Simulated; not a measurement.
A run. Input:

Input:
```yaml
crystal:
  lattice:
    - [4.1639621043, 0.0, 0.0]
    - [-2.0819810521, 3.6060969627, 0.0]
    - [0.0, 0.0, 5.80354]
  atoms:
    - { symbol: Ga, position: [0.0, 0.0, 0.0] }
    - { symbol: Ga, position: [0.0, 0.0, 0.5] }
    - { symbol: Sb, position: [0.3333333333, 0.6666666667, 0.25] }
    - { symbol: Sb, position: [0.6666666667, 0.3333333333, 0.75] }
kpoints:
  mp_grid: { grid: [7, 7, 4] }
hamiltonian:
  xc: r2scan
  pseudopotentials: { paw: { folder: ./paw }, kind: paw }
scf:
  occupations: { method: gaussian, width: 0.05 }
relax:
  f_tol: 0.02
  max_steps: 150
  cell: {}
output: { eigenvalues: true }
```

Output (shortened):

```
Pseudopotential: Ga, paw, valence charge 13
Pseudopotential: Sb, paw, valence charge 15
Functional definition: r2SCAN
Crystal: 4 atoms, lattice volume = 87.144 Å³
Basis set: ecut = 500 eV, 2211 PW (Γ), exchange–correlation on 128×128×180 points (64 copies of the dense FFT grid, shifted against one another)
Bands: 34, of which v1, the nominal top of the filled ones, is band 28 counted from 1 (27 counted from 0)
Symmetry: 24 space group operations
Space group: P63/mmc (ITA 194), of the structure as read, at distance tolerance 4.4e-5 Å
k-points: 24 of 196
SCF 1 converged in 8 iterations: F = -20578.197272 eV  dr2 = 5.77e-9
relax step   1: F+E_penalty+E_count = -20578.19727182 eV  Δ(F+E_penalty+E_count) = +0.000e0 eV  max|allowed force component| = 8.095e-17 eV/Å  Δτ_max = 0.0000 Å  P = +8.666 GPa  Ω = 87.144 Å³  (8 SCF iters, dr2 threshold 1.00e-7 eV, accepted)
Crystal: 4 atoms, lattice volume = 96.352 Å³
Basis set: ecut = 500 eV, 2453 PW (Γ), exchange–correlation on 128×128×180 points (64 copies of the dense FFT grid, shifted against one another)
SCF 2 converged in 7 iterations: F = -20578.467343 eV  dr2 = 5.90e-8
relax step   2: F+E_penalty+E_count = -20578.46734343 eV  Δ(F+E_penalty+E_count) = -2.701e-1 eV  max|allowed force component| = 1.619e-17 eV/Å  Δτ_max = 0.0000 Å  P = +0.573 GPa  Ω = 96.352 Å³  energy of the carried Pulay correction = -2.137e-3 eV  (7 SCF …
Crystal: 4 atoms, lattice volume = 96.962 Å³
Basis set: ecut = 500 eV, 2489 PW (Γ), exchange–correlation on 128×128×180 points (64 copies of the dense FFT grid, shifted against one another)
SCF 3 converged in 6 iterations: F = -20578.494214 eV  dr2 = 1.87e-7
relax step   3: F+E_penalty+E_count = -20578.49421370 eV  Δ(F+E_penalty+E_count) = -2.687e-2 eV  max|allowed force component| = 1.180e-16 eV/Å  Δτ_max = 0.0000 Å  P = +0.064 GPa  Ω = 96.962 Å³  energy of the carried Pulay correction = -2.266e-3 eV  (6 SCF …
Crystal: 4 atoms, lattice volume = 96.855 Å³
Basis set: ecut = 500 eV, 2429 PW (Γ), exchange–correlation on 128×128×180 points (64 copies of the dense FFT grid, shifted against one another)
SCF 4 converged in 6 iterations: F = -20578.529283 eV  dr2 = 7.81e-8
relax step   4: F+E_penalty+E_count = -20578.52928300 eV  Δ(F+E_penalty+E_count) = -3.507e-2 eV  max|allowed force component| = 9.946e-17 eV/Å  Δτ_max = 0.0000 Å  P = -0.129 GPa  Ω = 96.855 Å³  energy of the carried Pulay correction = -2.234e-3 eV  (6 SCF …
Crystal: 4 atoms, lattice volume = 96.173 Å³
Basis set: ecut = 500 eV, 2443 PW (Γ), exchange–correlation on 128×128×180 points (64 copies of the dense FFT grid, shifted against one another)
SCF 5 converged in 7 iterations: F = -20578.574369 eV  dr2 = 3.50e-7
relax step   5: F+E_penalty+E_count = -20578.57436879 eV  Δ(F+E_penalty+E_count) = -4.509e-2 eV  max|allowed force component| = 4.163e-17 eV/Å  Δτ_max = 0.0000 Å  P = -0.001 GPa  Ω = 96.173 Å³  energy of the carried Pulay correction = -2.072e-3 eV  (7 SCF …
Crystal: 4 atoms, lattice volume = 95.996 Å³
Basis set: ecut = 500 eV, 2467 PW (Γ), exchange–correlation on 128×128×180 points (64 copies of the dense FFT grid, shifted against one another)
SCF 6 converged in 6 iterations: F = -20578.579128 eV  dr2 = 3.35e-7
relax step   6: F+E_penalty+E_count = -20578.57912811 eV  Δ(F+E_penalty+E_count) = -4.759e-3 eV  max|allowed force component| = 6.939e-17 eV/Å  Δτ_max = 0.0000 Å  P = +0.022 GPa  Ω = 95.996 Å³  energy of the carried Pulay correction = -2.031e-3 eV  (6 SCF …
Crystal: 4 atoms, lattice volume = 95.823 Å³
SCF 7 converged in 5 iterations: F = -20578.581175 eV  dr2 = 3.45e-7
relax step   7: F+E_penalty+E_count = -20578.58117459 eV  Δ(F+E_penalty+E_count) = -2.046e-3 eV  max|allowed force component| = 3.701e-17 eV/Å  Δτ_max = 0.0000 Å  P = +0.087 GPa  Ω = 95.823 Å³  energy of the carried Pulay correction = -1.989e-3 eV  (5 SCF …
Crystal: 4 atoms, lattice volume = 95.360 Å³
Basis set: ecut = 500 eV, 2385 PW (Γ), exchange–correlation on 128×128×180 points (64 copies of the dense FFT grid, shifted against one another)
SCF 8 converged in 6 iterations: F = -20578.581482 eV  dr2 = 2.82e-7
relax step   8: F+E_penalty+E_count = -20578.58148241 eV  Δ(F+E_penalty+E_count) = -3.078e-4 eV  max|allowed force component| = 1.156e-16 eV/Å  Δτ_max = 0.0000 Å  P = +0.155 GPa  Ω = 95.360 Å³  energy of the carried Pulay correction = -1.875e-3 eV  (6 SCF …
Crystal: 4 atoms, lattice volume = 95.848 Å³
Basis set: ecut = 500 eV, 2431 PW (Γ), exchange–correlation on 128×128×180 points (64 copies of the dense FFT grid, shifted against one another)
SCF 9 converged in 7 iterations: F = -20578.589879 eV  dr2 = 1.04e-7
relax step   9: F+E_penalty+E_count = -20578.58987871 eV  Δ(F+E_penalty+E_count) = -8.396e-3 eV  max|allowed force component| = 5.089e-17 eV/Å  Δτ_max = 0.0000 Å  P = -0.033 GPa  Ω = 95.848 Å³  energy of the carried Pulay correction = -1.992e-3 eV  (7 SCF …
Crystal: 4 atoms, lattice volume = 95.386 Å³
Basis set: ecut = 500 eV, 2383 PW (Γ), exchange–correlation on 128×128×180 points (64 copies of the dense FFT grid, shifted against one another)
SCF 10 converged in 6 iterations: F = -20578.585956 eV  dr2 = 2.19e-7
relax step  10: F+E_penalty+E_count = -20578.58595642 eV  Δ(F+E_penalty+E_count) = +3.922e-3 eV  max|allowed force component| = 1.018e-16 eV/Å  Δτ_max = 0.0000 Å  P = +0.123 GPa  Ω = 95.386 Å³  energy of the carried Pulay correction = -1.882e-3 eV  (6 SCF …
Crystal: 4 atoms, lattice volume = 95.732 Å³
SCF 11 converged in 11 iterations: F = -20578.592146 eV  dr2 = 2.12e-12
relax step  11: F+E_penalty+E_count = -20578.59214591 eV  Δ(F+E_penalty+E_count) = -2.267e-3 eV  max|allowed force component| = 7.401e-17 eV/Å  Δτ_max = 0.0000 Å  P = -0.104 GPa  Ω = 95.732 Å³  energy of the carried Pulay correction = -1.963e-3 eV  (11 SCF iters, accepted)
Crystal: 4 atoms, lattice volume = 95.624 Å³
SCF 12 converged in 4 iterations: F = -20578.592764 eV  dr2 = 1.93e-7
relax step  12: F+E_penalty+E_count = -20578.59276429 eV  Δ(F+E_penalty+E_count) = -6.184e-4 eV  max|allowed force component| = 8.789e-17 eV/Å  Δτ_max = 0.0000 Å  P = -0.037 GPa  Ω = 95.624 Å³  energy of the carried Pulay correction = -1.940e-3 eV  (4 SCF …
Crystal: 4 atoms, lattice volume = 95.556 Å³
SCF 13 converged in 6 iterations: F = -20578.592824 eV  dr2 = 8.52e-9
relax step  13: F+E_penalty+E_count = -20578.59282429 eV  Δ(F+E_penalty+E_count) = -6.000e-5 eV  max|allowed force component| = 4.626e-17 eV/Å  Δτ_max = 0.0000 Å  P = +0.012 GPa  Ω = 95.556 Å³  energy of the carried Pulay correction = -1.925e-3 eV  (6 SCF …
Crystal: 4 atoms, lattice volume = 95.556 Å³
Basis set: ecut = 500 eV, 2443 PW (Γ), exchange–correlation on 120×120×216 points (64 copies of the dense FFT grid, shifted against one another)
SCF 14 converged in 8 iterations: F = -20578.596818 eV  dr2 = 2.45e-11
relax step  14: F+E_penalty+E_count = -20578.59681762 eV  Δ(F+E_penalty+E_count) = -3.993e-3 eV  max|allowed force component| = 1.249e-16 eV/Å  Δτ_max = 0.0000 Å  P = +0.017 GPa  Ω = 95.556 Å³  stress off target by 7.97e-2 GPa  SCF on the basis re-selected at …
Crystal: 4 atoms, lattice volume = 95.577 Å³
SCF 15 converged in 5 iterations: F = -20578.596835 eV  dr2 = 7.50e-9
relax step  15: F+E_penalty+E_count = -20578.59683524 eV  Δ(F+E_penalty+E_count) = -1.762e-5 eV  max|allowed force component| = 6.476e-17 eV/Å  Δτ_max = 0.0000 Å  P =  0.000 GPa  Ω = 95.577 Å³  energy of the carried Pulay correction = -3.751e-6 eV  (5 SCF …
Crystal: 4 atoms, lattice volume = 95.577 Å³
SCF 16 converged in 6 iterations: F = -20578.596837 eV  dr2 = 5.00e-12
relax step  16: F+E_penalty+E_count = -20578.59683735 eV  Δ(F+E_penalty+E_count) = -2.114e-6 eV  max|allowed force component| = 6.939e-17 eV/Å  Δτ_max = 0.0000 Å  P =  0.000 GPa  Ω = 95.577 Å³  stress off target by 9.65e-4 GPa  SCF on the basis re-selected at …
SCF converged after 6 iterations
Free energy (F): -20578.596837 eV
Harris-Foulkes:  -20578.596837 eV  (|F-HF|=7.28e-12)
Internal energy: -20578.592155 eV  (E = F + TS)
E sigma→0 (E₀):  -20578.594496 eV
Entropy (-TS):   -0.004682 eV (-1.171 meV/atom)
Fermi energy:    9.760012 eV
--- Per-component energies (eV) ---
  E_band       = -420.749051
  E_kinetic    = 545.059412
  E_local      = -5733.612965  (includes V_loc(G=0)·N_el)
  E_nonlocal   = 592.086601
  E_hartree    = 3015.135594
  E_xc         = -295.776900
  E_vxc        = -305.428133  (∫ρ·V_xc dr)
  E_paw        = -13138.062500  (= ΣΔE_a)
  E_vpaw       = -1566.680257  (= ΣTr[D̂ρ^β])
  E_aug_tail   = 0.000153  (compensation charges beyond the density's cutoff)
  E_vtau       = 17.554991  (kinetic-family band-sum trace: ∫τ·v_τ [+ j·A + Jᵃ·Aᵃ] dr)
  E_ewald      = -5563.127532
  E_core_change = -0.294017  (= ΣΔE_core)
  E_smearing   = -0.004682  (= −TS)
  E_closure    =  0.000000  (closes the sum)
  Σ components = -20578.596837   (vs F -20578.596837, Δ=0.00e0)
--- Forces (eV/Å), atoms counted from 1 ---
  atom   1  Ga     0.00000000     0.00000000     0.00000000
  atom   2  Ga     0.00000000     0.00000000     0.00000000
  atom   3  Sb     0.00000000     0.00000000     0.00000000
  atom   4  Sb     0.00000000     0.00000000     0.00000000
  max |Σ_I F_I| component: 5.55e-17 eV/Å
--- Stress (GPa, compression-positive) ---
        0.000078       0.000000       0.000000
        0.000000       0.000078       0.000000
        0.000000       0.000000      -0.000965
  P = ⅓ Tr σ = -0.0003 GPa (-0.003 kbar)
--- Band table (eV; the first three rows and the last of 24) ---
  k-point 0: bands = ["-19.6627", "-19.6627", "-19.6626", "-19.6626", "-19.6482", "-19.6482", "-19.6424", "-19.6424", "-19.6367", "-19.6330", "-5.3911", "-5.3911", "-5.3870", "-5.3571", "-5.3571", "-5.3406", "-5.3406", "-5.3277", "-5.3277", "-5.3199", …
  k-point 1: bands = ["-19.6628", "-19.6628", "-19.6626", "-19.6626", "-19.6473", "-19.6473", "-19.6432", "-19.6432", "-19.6361", "-19.6335", "-5.3860", "-5.3860", "-5.3766", "-5.3618", "-5.3618", "-5.3389", "-5.3389", "-5.3299", "-5.3299", "-5.3293", …
  k-point 2: bands = ["-19.6628", "-19.6628", "-19.6628", "-19.6628", "-19.6452", "-19.6452", "-19.6452", "-19.6452", "-19.6348", "-19.6348", "-5.3737", "-5.3737", "-5.3737", "-5.3737", "-5.3525", "-5.3525", "-5.3346", "-5.3346", "-5.3346", "-5.3346", …
  k-point 23: bands = ["-19.6580", "-19.6580", "-19.6528", "-19.6528", "-19.6506", "-19.6506", "-19.6489", "-19.6489", "-19.6262", "-19.6262", "-5.4148", "-5.4148", "-5.3849", "-5.3849", "-5.3380", "-5.3380", "-5.3339", "-5.3339", "-5.3245", "-5.3245", …
--- Relaxed structure (14 steps of the walk, 13 accepted, 2 SCFs on fresh bases) ---
  F+E_penalty+E_count = -20578.59683735 eV   max|allowed force component| = 6.939e-17 eV/Å   (the final SCF, on the basis selected at the relaxed cell)
  cell:  # Å, volume = 95.5770 Å³
    - [3.9748202072727437, -2.7556209207528906e-11, 0.0]
    - [-1.9874101036125076, 3.4422952749877016, 0.0]
    - [0.0, 0.0, 6.985341197860241]
  atoms:
    - { symbol: Ga, position: [0.0, 0.0, 0.0] }
    - { symbol: Ga, position: [0.0, 0.0, 0.5] }
    - { symbol: Sb, position: [0.3333333333333333, 0.6666666666666666, 0.25] }
    - { symbol: Sb, position: [0.6666666666666669, 0.33333333333333326, 0.7500000000000001] }
```

Cost: about 2.1 core-minutes (a rough figure) on shared cores.

Space group P6_3/mmc (NiAs type). The start of the workflow was typed in or built on a structure type; neither database checked (COD, Materials Project) lists it. It is not the phase usual at ambient conditions (space group No. 216). The r²SCAN relaxation kept the symmetry of its start; its stability against distortions is not shown here. Scalar-relativistic: spin–orbit coupling is off unless named, which matters more the heavier the elements.

Potentials: the earlier of the program's two PAW sets. The files were generated under PBE; for other functionals the program regenerates the frozen cores, and for LDA and PBEsol the local potential too.

The program is a plane-wave DFT code.
